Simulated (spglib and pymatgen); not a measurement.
```cif
data_Ni2Te2
_chemical_formula_sum 'Ni2 Te2'
_space_group_name_H-M_alt 'P63/mmc'
_space_group_IT_number 194
_space_group_name_Hall '-P 6c 2c'
_cell_length_a 3.99034
_cell_length_b 3.99034
_cell_length_c 5.29356
_cell_angle_alpha 90.000
_cell_angle_beta 90.000
_cell_angle_gamma 120.000
loop_
_atom_site_label
_atom_site_type_symbol
_atom_site_symmetry_multiplicity
_atom_site_Wyckoff_symbol
_atom_site_fract_x
_atom_site_fract_y
_atom_site_fract_z
_atom_site_occupancy
Ni1 Ni 2 a 0.00000 0.00000 0.00000 1
Te1 Te 2 c 0.33333 0.66667 0.25000 1
```

Task: Decompose the zone-centre vibrations into irreducible representations and say which are IR or Raman active.

Result: Point group 6/mmm, 4 atoms in the primitive cell, 12 modes. Γ = B1g + E2g + 2A2u + B2u + 2E1u + E2u. Acoustic: A2u + E1u. IR active: A2u + E1u. Raman active: E2g. Silent: B1g + B2u + E2u. (Labels as in phonopy's character tables, standard setting.)

Task: Can this crystal be polar, piezoelectric or chiral, and how many independent tensor components has it?

Result: 
- Point group: 6/mmm
- Centre of inversion: yes
- Chiral (Sohncke) group: no
- Spontaneous polarisation: forbidden
- Dielectric tensor: 2 independent; non-zero ε11, ε22, ε33
- Piezoelectric tensor: all zero
- Elastic tensor: 5 independent; non-zero C11, C12, C13, C22, C23, C33, C44, C55, C66

(Cartesian frame: a along x, b in the xy plane; Voigt indices.)

Structure: Materials Project mp-203, relaxed with DFT. Worked out with spglib and pymatgen to 0.01 Å.
